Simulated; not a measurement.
Monolayer ScN4Si2 (MA2Z4 (octahedral core, outer Z over the far inner Z)-type, P-3m1 in the vacuum cell, 7 atoms) under equal strain ε along x and y, atoms relaxed, r²SCAN+D4 (plane waves, PAW). Strained cells keep size and symmetry, so buckling is not allowed; words on stability below refer to the unstrained layer.

```tsv
ε (%)	tension xx (N/m)
-4	-26.68
-2	?
0	0.00
2	10.06
4	17.49
```

### Question
Fit the shown tensions and predict the withheld one.

### Answer
A parabola gives σ = 0.07 + 552.7ε + (-2910)ε² N/m, whose slope estimates C11 + C12. At ε = -0.02 that is -12.15 N/m. The run itself gave -12.26 N/m.

The layer was typed in or built on a layer type; whether it exists free-standing was not checked. The r²SCAN+D4 relaxation kept the symmetry of its start; its stability against distortions is not shown here. The workflow began spin-polarised and lost its moments.

Potentials: the later of the program's two PAW sets.
